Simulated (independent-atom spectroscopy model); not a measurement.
X-ray fluorescence of Ba₂ScOsO₆

Material: Ba₂ScOsO₆, density 7.303 g/cm³ (from a DFT-relaxed cell). Simulated primary fluorescence of a thick homogeneous sample (Sherman equation, xraylib cascade cross sections); no secondary enhancement or detector response. Only a fixed set of main lines is modelled (Kα, Kβ; from Sc Lℓ, Lη, Lα, Lβ1-4,6,15, Lγ1-3; from Gd Mα and Mβ, which are rough), and Siegbahn partners within 80 eV are merged at their weighted mean. Lines under 1 keV or 0.3 % are left out.

Input settings:

```yaml
task: "xrf"
elements: ["Ba", "Sc", "Os", "O"]
counts: [2, 1, 1, 6]
density: 7.303   # g/cm^3
photon_energy: 40.0   # keV
incidence_angle: 45   # deg
take_off_angle: 45   # deg
```

Conditions: 40 keV photons, incidence 45°, take-off 45° from the surface.

| energy (keV) | assignment | relative intensity | depth (μm) |
| --- | --- | --- | --- |
| 4.465 | Ba Lα1,2 | 0.69 | 2.3 |
| 4.827 | Ba Lβ1 | 0.39 | 2.4 |
| 8.904 | Os Lα1,2 | 1.1 | 5.2 |
| 10.354 | Os Lβ1 | 0.95 | 7.5 |
| 31.817 | Ba Kα2 | 53.5 | 38 |
| 32.194 | Ba Kα1 | 100.0 | 38 |
| 36.353 | Ba Kβ1,3 | 33.2 | 43 |
| 37.257 | Ba Kβ2 | 7.2 | 44 |

The depth is the 1/e sampling depth of each line in this geometry.

Question: How do the shares of the listed intensity compare with the atomic fractions?

Answer: Ba: 99.0 % of the intensity, 20.0 % of the atoms; Os: 1.0 % of the intensity, 10.0 % of the atoms. Excitation, fluorescence yield and absorption in the matrix differ from line to line. No peak is listed for Sc, O (not excited, outside the range or under the cut).
